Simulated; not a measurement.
TiC (rock salt, Fm-3m) at seven volumes, plane-wave PAW PBEsol, scaled uniformly. One row is withheld.

```tsv
V (Å³/atom)	P (GPa)
8.999	?
9.296	18.69
9.593	8.63
9.890	-0.02
10.186	-7.47
10.483	-13.87
10.780	-19.39
```

**Question.** Fit the shown pressures and predict the withheld one.

**Answer.** P = (3/2)B₀(x^(7/2) − x^(5/2))[1 + (3/4)(B′ − 4)(x − 1)] with x = (V₀/V)^(2/3). Least squares on the six rows gives V₀ = 9.889 Å³/atom, B₀ = 267 GPa, B′ = 4.01. At V = 8.999, x = 1.0649 and P = 30.43 GPa. The run itself gave 30.39 GPa.

The cell was relaxed with PBEsol under the symmetry of its start; of distortions, only those at the zone centre were tested. The run is not spin-polarised.

Potentials: the earlier of the program's two PAW sets. The files were generated under PBE; for other functionals the program regenerates the frozen cores, and for LDA and PBEsol the local potential too.
